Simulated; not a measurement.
GdScO3 in space group Pnma (No. 62; O on 4c, Sc on 4b, O on 8d, Gd on 4c) at seven volumes, r²SCAN (plane waves, PAW), shape and atoms relaxed at each. One row is withheld.

```
V (Å³/atom)  P (GPa)  gap on the k-mesh (eV)
-----------  -------  ----------------------
11.387         20.33                    4.61
11.763         12.45                    4.56
12.138             ?                       ?
12.513          0.00                    4.43
12.889         -4.86                    4.37
13.264         -8.96                    4.31
13.640        -12.38                    4.23
```

**Question.** Fit the shown pressures and predict the withheld one.

**Answer.** Third-order Birch–Murnaghan: P = (3/2)B₀(x^(7/2) − x^(5/2))[1 + (3/4)(B′ − 4)(x − 1)] with x = (V₀/V)^(2/3). Least squares on the six rows gives V₀ = 12.513 Å³/atom, B₀ = 174.6 GPa, B′ = 4.49. At V = 12.138, x = 1.0205 and P = 5.69 GPa. The run itself gave 5.73 GPa.

**Question.** Do the same for the gap.

**Answer.** A parabola in y = ln(V/V₀) gives E_g = 4.44 + (-2.1)y + (-3)y² eV; at y = -0.0304 that is 4.50 eV. The run gave 4.49 eV.

Symmetry was held in the r²SCAN relaxation. Spin order of the final state: ferromagnetic, which is not the lowest order found: on coarse meshes, both starts with alternating moments came out a few meV per cell lower, and the near tie was settled in favour of the ferromagnet. The 4f shell of Gd³⁺ is half filled, so with its spins parallel it leaves no choice of orbital occupation. No Hubbard U is applied. Spin–orbit coupling is left out wherever it is not named.

Potentials: the later of the program's two PAW sets.
